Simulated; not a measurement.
NbSi$_{2}$:
```cif
data_Nb3Si6
_chemical_formula_sum 'Si6 Nb3'
_space_group_name_H-M_alt 'P 1'
_space_group_IT_number 1
_cell_length_a 4.76917
_cell_length_b 4.76917
_cell_length_c 6.57152
_cell_angle_alpha 90.000
_cell_angle_beta 90.000
_cell_angle_gamma 120.000
loop_
_space_group_symop_operation_xyz
  'x, y, z'
loop_
_atom_site_label
_atom_site_type_symbol
_atom_site_fract_x
_atom_site_fract_y
_atom_site_fract_z
_atom_site_occupancy
Si1 Si 0.15949 0.31898 0.00000 1
Si2 Si 0.84051 0.15949 0.66667 1
Si3 Si 0.68102 0.84051 0.33333 1
Si4 Si 0.84051 0.68102 0.00000 1
Si5 Si 0.15949 0.84051 0.66667 1
Si6 Si 0.31898 0.15949 0.33333 1
Nb1 Nb 0.50000 0.00000 0.00000 1
Nb2 Nb 0.50000 0.50000 0.66667 1
Nb3 Nb 0.00000 0.50000 0.33333 1
```

Relaxed with PBEsol.

Q: Decompose the optical modes at the zone centre into irreducible representations, and say which are infrared and Raman allowed.

A: Point group 622: Γ_opt = A1 + 2A2 + 3B1 + 2B2 + 4E1 + 4E2. Infrared: A2, E1. Raman: A1, E1, E2.

Q: Assign frequencies (DFPT, plane-wave PAW PBEsol).

A: B2 141, E1 195, E2 207, B1 222, E1 237, A2 238, B2 263, E1 269, B1 297, E2 297, E2 340, A1 352, E1 363, B1 372, A2 381, E2 398 cm⁻¹.

Subscripts of B labels follow the axes of the standard setting.

Space group P6_422. The workflow started from an entry of the Crystallography Open Database (COD), which files this formula under 2 space groups. Its standing as an ambient phase is unchecked. Symmetry was held in the PBEsol relaxation; whether a distortion lowers the energy is not shown. No spin polarisation was allowed. As this level gives no gap, phonon frequencies hold no LO–TO term and depend on the k-mesh and smearing (Fermi–Dirac, 0.1 eV here).

Potentials: the later of the program's two PAW sets.
